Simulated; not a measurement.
Values for one crystal, relaxed and computed with plane-wave PAW PBE; other levels are named.

| Quantity | Value |
|---|---|
| Volume per atom | 18.38 Å³ |
| Electronic character | metallic (no gap) |
| Density of states at the Fermi level | 0.83 states/eV per atom (mean over ±0.08 eV) |
| Formation energy from the elements (no fitted shifts) | -1.06 eV/atom |

Which of these materials gives this?
A. CeSiPt3, P4mm (Ce on 1b, Si on 1a, Pt on 2c, Pt on 1a)
B. MgB2, P6/mmm (Mg on 1a, B on 2d)
C. SiNi, P6/mmm (Ni on 3f, Si on 1a, Si on 2d)
D. NbO2, CdI2 type

A, CeSiPt3, P4mm (Ce on 1b, Si on 1a, Pt on 2c, Pt on 1a)

The first step of the workflow began from a Materials Project structure, measured or hypothetical; the Crystallography Open Database copy checked does not list it. Whether it is the stable phase at ambient conditions was not checked. Symmetry was held in the PBE relaxation; whether a distortion lowers the energy is not shown. The workflow began spin-polarised and lost its moments. The 4f shell is in the valence. No Hubbard U is applied. The references are the lowest solids computed at this level, not always the standard phases. Scalar-relativistic: spin–orbit coupling is off unless named, which matters more the heavier the elements.

Potentials: the later of the program's two PAW sets.
